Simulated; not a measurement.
V$_{2}$SiN in space group P6_3/mmc (No. 194; V on 4f, Si on 2d, N on 2a) at seven volumes, DFT-PBE with PAW potentials, shape and atoms relaxed at each. One row is withheld.

```json
[
 {"V (Å³/atom)": "10.203", "P (GPa)": "23.10"},
 {"V (Å³/atom)": "10.539", "P (GPa)": "14.19"},
 {"V (Å³/atom)": "10.875", "P (GPa)": "?"},
 {"V (Å³/atom)": "11.212", "P (GPa)": "0.00"},
 {"V (Å³/atom)": "11.548", "P (GPa)": "-5.70"},
 {"V (Å³/atom)": "11.884", "P (GPa)": "-10.47"},
 {"V (Å³/atom)": "12.221", "P (GPa)": "-14.52"}
]
```

Q: Fit the shown pressures and predict the withheld one.

A: Third-order Birch–Murnaghan: P = (3/2)B₀(x^(7/2) − x^(5/2))[1 + (3/4)(B′ − 4)(x − 1)] with x = (V₀/V)^(2/3). Least squares on the six rows gives V₀ = 11.210 Å³/atom, B₀ = 201.8 GPa, B′ = 4.18. At V = 10.875, x = 1.0204 and P = 6.52 GPa. The run itself gave 6.67 GPa.

The start of the workflow was typed in or built on a structure type; neither database checked (COD, Materials Project) lists it. Its standing as an ambient phase is unchecked. The cell was relaxed with PBE under the symmetry of its start; its stability against distortions is not shown here. The workflow began spin-polarised and lost its moments.

Potentials: the later of the program's two PAW sets.
